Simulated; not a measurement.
The cell whose phonons are given is a generated cell of AlNi: the first start was made by placing the elements on the sites of a structure type, and the end was not matched to a known phase here, so it may be hypothetical. Known forms of AlNi include space group No. 221.

Phonons of a relaxed structure of AlNi by density-functional perturbation theory (low response-accuracy setting, no LO–TO term) at Γ and zone-boundary points with q components 0 or ½ of the primitive reciprocal vectors. Computed with PBE (plane waves to 420 eV, PAW, scalar-relativistic). Γ-centred k-mesh 16×16×10, Fermi–Dirac smearing 0.05 eV. The values are rounded to 5 cm⁻¹; in metals and narrow-gap cells they move by 10 % and more with mesh and smearing.

```xyz
4
Lattice="3.1172 0.0000 0.0000 0.0000 3.1172 0.0000 0.0000 0.0000 5.2315" Properties=species:S:1:pos:R:3 pbc="T T T"
Al     1.5586     0.0000     3.4516
Al     0.0000     1.5586     1.7799
Ni     1.5586     0.0000     0.7584
Ni     0.0000     1.5586     4.4731
```

Space group P4/nmm (No. 129), AFLOW prototype AB_tP4_129_c_c (B11, as in TiCu).

| q | wavenumbers (cm⁻¹; i marks imaginary) |
|---|---|
| Γ | 0 (×3), 150 (×2), 215, 275 (×2), 285, 315 (×2), 350 |
| X (½, 0, 0) | 110 (×2), 165 (×2), 170 (×2), 255 (×2), 275 (×2), 355 (×2) |
| M (½, ½, 0) | 100i (×2), 115 (×2), 180 (×2), 275 (×2), 290 (×2), 355 (×2) |
| Z (0, 0, ½) | 95 (×2), 125 (×2), 145, 190, 235, 270 (×2), 320 (×2), 360 |

It is dynamically unstable: imaginary modes at M (½, ½, 0) (100i cm⁻¹).

Following the mode at M (½, ½, 0) (one member of a degenerate set): The pattern moves Al by 0.95, Ni by 1.00 (largest amplitude of each element, relative to the largest of all) and lowers the symmetry to P2₁2₁2 (No. 18) in a cell of 8 atoms. On relaxation it does not go back: it reaches Pbcm (No. 57), 0.04 eV/atom below the parent; volume -1.0 %.

The cell reached from the soft mode, which may be hypothetical too, has the orthorhombic space group Pbcm (No. 57), Pearson symbol oP8. Lattice parameters: a = 5.058 Å, b = 4.571 Å, c = 4.354 Å, α = β = γ = 90.00°. Al on 4d is coordinated by 6 Ni at 2.453–2.600 Å and 6 Al at 2.765–2.808 Å. Ni on 4d is surrounded by 6 Al at 2.453–2.600 Å and 6 Ni at 2.715–2.728 Å. (Neighbours: up to the widest gap in distance over summed covalent radii, below 1.35, at either atom.)

The P4/nmm cell's relaxation began with moments on Ni and ended without spin polarisation. The Pbcm cell was relaxed without spin polarisation.
